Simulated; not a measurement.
Input:

Input:
```yaml
crystal:
  lattice:
    - [3.2545596091, 0.0, 0.0]
    - [-1.6272798046, 2.8185312996, 0.0]
    - [0.0, 0.0, 3.0881370117]
  atoms:
    - { symbol: Sn, position: [0.0, 0.0, 0.0] }
kpoints:
  mp_grid: { grid: [14, 14, 13] }
basis: { xc_grid: 2 }
hamiltonian:
  xc: pbe
  pseudopotentials: { kind: paw }
scf:
  occupations: { method: gaussian, width: 0.1 }
relax:
  f_tol: 0.01
  max_steps: 60
  cell: { stress_tol: 0.008 }
output: { eigenvalues: true }
```

Output (shortened):

```
Pseudopotential: Sn, paw, valence charge 14
Functional definition: PBE
Crystal: 1 atoms, lattice volume = 28.328 Å³
Basis set: ecut = 420 eV, 563 PW (Γ), exchange–correlation on 48×48×48 points (8 copies of the dense FFT grid, shifted against one another)
Bands: 11, of which v1, the nominal top of the filled ones, is band 7 counted from 1 (6 counted from 0)
Symmetry: 24 space group operations
Space group: P6/mmm (ITA 191), of the structure as read, at distance tolerance 3.0e-5 Å
k-points: 168 of 2548
SCF iter   1: F=—  HF=-6024.169364 eV  |F-HF|=—  |Δ(HF+E_count)|=         —  Δρ=6.49e-4  dr2=1.77e-4  ethr=1.77e-3  ⟨swp⟩=5.0  Hψ=10878  notcnv=0
preconditioner: auto → none
SCF iter   2: F=—  HF=-6024.168898 eV  |F-HF|=—  |Δ(HF+E_count)|=   4.66e-4  Δρ=3.95e-4  dr2=4.13e-5  ethr=1.26e-6  ⟨swp⟩=2.0  Hψ=4184  notcnv=0
SCF iter   3: F=—  HF=-6024.168885 eV  |F-HF|=—  |Δ(HF+E_count)|=   1.36e-5  Δρ=1.03e-4  dr2=2.28e-6  ethr=2.95e-7  ⟨swp⟩=2.0  Hψ=2982  notcnv=0
SCF iter   4: F=—  HF=-6024.168887 eV  |F-HF|=—  |Δ(HF+E_count)|=   1.95e-6  Δρ=4.20e-5  dr2=3.74e-7  ethr=1.63e-8  ⟨swp⟩=1.9  Hψ=2030  notcnv=0
iter 5 did not close the SCF: its close was put off for the readings that it lacked (scf_convergence_deferred on its scf_iter line)
SCF iter   5: F=-6024.168887 eV  HF=-6024.168887 eV  |F-HF|=1.80e-9  |Δ(HF+E_count)|=   1.82e-7  Δρ=3.95e-6  dr2=3.18e-9  ethr=2.67e-9  ⟨swp⟩=2.0  Hψ=2981  notcnv=0
SCF iter   6: F=-6024.168887 eV  HF=-6024.168887 eV  |F-HF|=1.36e-11  |Δ(HF+E_count)|=  1.65e-10  Δρ=2.80e-7  dr2=1.22e-11  ethr=2.27e-11  ⟨swp⟩=2.4  Hψ=6149  notcnv=0
SCF 1 converged in 6 iterations: F = -6024.168887 eV  dr2 = 1.22e-11
relax step   1: F+E_penalty+E_count = -6024.16888691 eV  Δ(F+E_penalty+E_count) = +0.000e0 eV  max|allowed force component| = 0.000e0 eV/Å  Δτ_max = 0.0000 Å  P = +0.043 GPa  Ω = 28.328 Å³  (6 SCF iters, dr2 threshold 1.00e-7 eV, accepted)
Crystal: 1 atoms, lattice volume = 28.321 Å³
Basis set: ecut = 420 eV, 551 PW (Γ), exchange–correlation on 48×48×48 points (8 copies of the dense FFT grid, shifted against one another)
iter 1 solved again at ethr=6.12e-7 eV; its pass at ethr=3.10e-3 eV (dr2=8.56e-5 eV) is discarded
SCF iter   1: F=—  HF=-6024.170974 eV  |F-HF|=—  |Δ(HF+E_count)|=         —  Δρ=4.49e-4  dr2=7.97e-5  ethr=6.12e-7  ⟨swp⟩=2.3  Hψ=16750  notcnv=0
preconditioner: auto → none
SCF iter   2: F=—  HF=-6024.170954 eV  |F-HF|=—  |Δ(HF+E_count)|=   2.00e-5  Δρ=1.72e-4  dr2=8.39e-6  ethr=5.69e-7  ⟨swp⟩=1.1  Hψ=1891  notcnv=0
SCF iter   3: F=—  HF=-6024.170954 eV  |F-HF|=—  |Δ(HF+E_count)|=   1.37e-7  Δρ=3.10e-5  dr2=1.37e-7  ethr=5.99e-8  ⟨swp⟩=1.9  Hψ=2162  notcnv=0
SCF iter   4: F=-6024.170954 eV  HF=-6024.170954 eV  |F-HF|=4.76e-9  |Δ(HF+E_count)|=   1.55e-7  Δρ=4.84e-6  dr2=6.02e-9  ethr=7.14e-10  ⟨swp⟩=5.1  Hψ=9088  notcnv=0
SCF 2 converged in 4 iterations: F = -6024.170954 eV  dr2 = 6.02e-9
relax step   2: F+E_penalty+E_count = -6024.17095439 eV  Δ(F+E_penalty+E_count) = -2.067e-3 eV  max|allowed force component| = 0.000e0 eV/Å  Δτ_max = 0.0000 Å  P = +0.059 GPa  Ω = 28.321 Å³  energy of the carried Pulay correction = -3.815e-6 eV  (4 SCF iters, …
Crystal: 1 atoms, lattice volume = 28.360 Å³
iter 1 solved again at ethr=2.93e-9 eV; its pass at ethr=3.10e-3 eV (dr2=4.10e-7 eV) is discarded
SCF iter   1: F=—  HF=-6024.170958 eV  |F-HF|=—  |Δ(HF+E_count)|=         —  Δρ=3.90e-5  dr2=3.90e-7  ethr=2.93e-9  ⟨swp⟩=3.0  Hψ=16368  notcnv=0
preconditioner: auto → none
SCF iter   2: F=—  HF=-6024.170958 eV  |F-HF|=—  |Δ(HF+E_count)|=   1.26e-7  Δρ=1.95e-5  dr2=7.04e-8  ethr=2.79e-9  ⟨swp⟩=2.0  Hψ=2810  notcnv=0
SCF iter   3: F=-6024.170958 eV  HF=-6024.170958 eV  |F-HF|=1.40e-10  |Δ(HF+E_count)|=   2.17e-8  Δρ=3.05e-6  dr2=2.13e-9  ethr=3.51e-10  ⟨swp⟩=4.8  Hψ=7264  notcnv=0
SCF 3 converged in 3 iterations: F = -6024.170958 eV  dr2 = 2.13e-9
relax step   3: F+E_penalty+E_count = -6024.17095842 eV  Δ(F+E_penalty+E_count) = -4.030e-6 eV  max|allowed force component| = 0.000e0 eV/Å  Δτ_max = 0.0000 Å  P = -0.009 GPa  Ω = 28.360 Å³  energy of the carried Pulay correction = -1.116e-5 eV  (3 SCF iters, …
Crystal: 1 atoms, lattice volume = 28.355 Å³
iter 1 solved again at ethr=3.09e-11 eV; its pass at ethr=3.10e-3 eV (dr2=4.33e-9 eV) is discarded
SCF iter   1: F=—  HF=-6024.170960 eV  |F-HF|=—  |Δ(HF+E_count)|=         —  Δρ=4.85e-6  dr2=9.31e-9  ethr=3.09e-11  ⟨swp⟩=3.0  Hψ=16451  notcnv=0
preconditioner: auto → none
SCF iter   2: F=-6024.170960 eV  HF=-6024.170960 eV  |F-HF|=2.63e-10  |Δ(HF+E_count)|=   1.40e-7  Δρ=1.74e-6  dr2=8.88e-10  ethr=1.50e-11  ⟨swp⟩=3.0  Hψ=6950  notcnv=0
SCF 4 converged in 2 iterations: F = -6024.170960 eV  dr2 = 8.88e-10
relax step   4: F+E_penalty+E_count = -6024.17095983 eV  Δ(F+E_penalty+E_count) = -1.409e-6 eV  max|allowed force component| = 0.000e0 eV/Å  Δτ_max = 0.0000 Å  P =  0.000 GPa  Ω = 28.355 Å³  energy of the carried Pulay correction = -1.024e-5 eV  (2 SCF iters, …
Crystal: 1 atoms, lattice volume = 28.355 Å³
iter 1 solved again at ethr=1.60e-7 eV; its pass at ethr=3.10e-3 eV (dr2=2.23e-5 eV) is discarded
SCF iter   1: F=—  HF=-6024.170974 eV  |F-HF|=—  |Δ(HF+E_count)|=         —  Δρ=1.12e-5  dr2=5.49e-9  ethr=1.60e-7  ⟨swp⟩=2.8  Hψ=15321  notcnv=0
preconditioner: auto → none
SCF iter   2: F=—  HF=-6024.170974 eV  |F-HF|=—  |Δ(HF+E_count)|=   4.62e-7  Δρ=5.67e-6  dr2=1.39e-9  ethr=3.92e-11  ⟨swp⟩=2.4  Hψ=3113  notcnv=0
SCF iter   3: F=—  HF=-6024.170974 eV  |F-HF|=—  |Δ(HF+E_count)|=   5.05e-9  Δρ=1.08e-6  dr2=1.27e-10  ethr=9.93e-12  ⟨swp⟩=2.0  Hψ=2928  notcnv=0
SCF iter   4: F=—  HF=-6024.170974 eV  |F-HF|=—  |Δ(HF+E_count)|=  8.28e-11  Δρ=1.81e-7  dr2=5.38e-12  ethr=9.10e-13 (applied; sched 1.00e-12)  ⟨swp⟩=2.0  Hψ=3019  notcnv=0
SCF iter   5: F=—  HF=-6024.170974 eV  |F-HF|=—  |Δ(HF+E_count)|=  1.82e-12  Δρ=4.58e-8  dr2=3.58e-13  ethr=3.85e-14 (applied; sched 1.00e-12)  ⟨swp⟩=2.0  Hψ=3023  notcnv=0
SCF iter   6: F=-6024.170974 eV  HF=-6024.170974 eV  |F-HF|=3.64e-12  |Δ(HF+E_count)|=  1.82e-12  Δρ=1.26e-8  dr2=2.77e-14  ethr=1.00e-12  ⟨swp⟩=4.1  Hψ=5441  notcnv=0
SCF 5 converged in 6 iterations: F = -6024.170974 eV  dr2 = 2.77e-14
relax step   5: F+E_penalty+E_count = -6024.17097431 eV  Δ(F+E_penalty+E_count) = -1.448e-5 eV  max|allowed force component| = 0.000e0 eV/Å  Δτ_max = 0.0000 Å  P =  0.000 GPa  Ω = 28.355 Å³  stress off target by 8.62e-4 GPa  SCF on the basis re-selected at …
basis re-selected at this cell: Δ(F+E_penalty+E_count) = -1.448e-5 eV, ΔP =  0.000 GPa vs the last step
SCF converged after 6 iterations
Stability not checked: this state was not tested for a lower state beside it, because too few of the mixer's solves of this state at the end of the SCF gave a …
Free energy (F): -6024.170974 eV
Harris-Foulkes:  -6024.170974 eV  (|F-HF|=3.64e-12)
Internal energy: -6024.168704 eV  (E = F + TS)
E sigma→0 (E₀):  -6024.169839 eV
Entropy (-TS):   -0.002271 eV (-2.271 meV/atom)
Fermi energy:    10.106102 eV
--- Per-component energies (eV) ---
  E_band       = -90.189422
  E_kinetic    = 186.055913
  E_local      = -877.797941  (includes V_loc(G=0)·N_el)
  E_nonlocal   = -32.487355
  E_hartree    = 542.194644
  E_xc         = -382.487519
  E_vxc        = -95.896376  (∫ρ·V_xc dr)
  E_paw        = -4135.800029  (= ΣΔE_a)
  E_vpaw       = -354.452944  (= ΣTr[D̂ρ^β])
  E_aug_tail   =  0.000000  (compensation charges beyond the density's cutoff)
  E_ewald      = -1323.846416
  E_smearing   = -0.002271  (= −TS)
  E_closure    = 0.000000  (closes the sum)
  Σ components = -6024.170974   (vs F -6024.170974, Δ=0.00e0)
  [band-id]    e_kinetic+e_local+e_nonlocal+2·e_hartree+e_vxc+e_vpaw+e_augmentation_tail = -90.189415   (vs E_band -90.189422, Δ=7.02e-6)
--- Forces (eV/Å), atoms counted from 1 ---
  atom   1  Sn     0.00000000     0.00000000     0.00000000
  max |Σ_I F_I| component: 0.0 eV/Å
--- Stress (GPa, compression-positive) ---
       -0.000058       0.000000       0.000000
        0.000000      -0.000058       0.000000
        0.000000       0.000000      -0.000862
  P = ⅓ Tr σ = -0.0003 GPa (-0.003 kbar)
--- Band table (eV; the first three rows and the last of 168) ---
  k-point 0: bands = ["-11.5181", "-11.3576", "-11.3576", "-11.1667", "-11.1667", "-0.7079", "15.4928", "16.8309", "16.8309", "18.8648", "20.9835"]
  k-point 1: bands = ["-11.5001", "-11.3568", "-11.3568", "-11.1728", "-11.1728", "-0.6126", "14.2389", "16.9394", "16.9394", "20.0826", "21.0641"]
  k-point 2: bands = ["-11.4499", "-11.3545", "-11.3545", "-11.1894", "-11.1894", "-0.3272", "12.1925", "17.2578", "17.2578", "21.2986", "21.3041"]
  k-point 167: bands = ["-11.3512", "-11.3347", "-11.2833", "-11.2407", "-11.0664", "7.1550", "9.3991", "9.4096", "10.5583", "14.3423", "15.2097"]
--- Relaxed structure (4 steps of the walk, 4 accepted, 1 SCFs on fresh bases) ---
  F+E_penalty+E_count = -6024.17097431 eV   max|allowed force component| = 0.000e0 eV/Å   (the final SCF, on the basis selected at the relaxed cell)
  cell:  # Å, volume = 28.3550 Å³
    - [3.2733526270204716, 2.9034139748546785e-11, 0.0]
    - [-1.6366763135353801, 2.8348065305297396, -2.4640607600405654e-19]
    - [0.0, -2.6997597057951124e-19, 3.055714614573269]
  atoms:
    - { symbol: Sn, position: [0.0, 0.0, 0.0] }
```

Cost: about 13 core-seconds (a rough figure) on shared cores.

The start of the workflow was typed in or built on a structure type; neither database checked (COD, Materials Project) lists it. It is not the phase usual at ambient conditions (space group No. 141). The cell was relaxed with PBE under the symmetry of its start; whether a distortion lowers the energy is not shown. Spin–orbit coupling is left out wherever it is not named.

Potentials: the later of the program's two PAW sets.

The program is a plane-wave DFT code.
